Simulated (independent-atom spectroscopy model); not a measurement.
Calculated for a thin film: kinematic factor at the mean atomic weight, Rutherford cross section in the laboratory frame with L'Ecuyer screening, area = atoms × cross section. Energy loss, isotope splitting and nuclear resonances are left out, resolution is ideal, and atoms about as light as the ion give no peak. Conditions: 1 MeV ⁴He ions, scattering angle 170°.

Q: Which composition gives this spectrum?

```tsv
energy (keV)	relative intensity
566	6.3
836	25.1
857	100.0
```

In this model the signal per atom, relative to the largest, is 0.0944 for the peak at 566, 0.752 for the peak at 836, 1.00 for the peak at 857.

A. YSi₂Rh₃
B. Y₂Si₅Rh₃
C. Y₂Si₃Rh
D. YSi₂Rh₂

A: A. Assignments: 566 Si, 836 Y, 857 Rh. Intensity over signal per atom gives Si 6.3/0.0944 ≈ 67, Y 25.1/0.752 ≈ 33, Rh 100.0/1.00 ≈ 100, in the ratio 2 : 1 : 3.
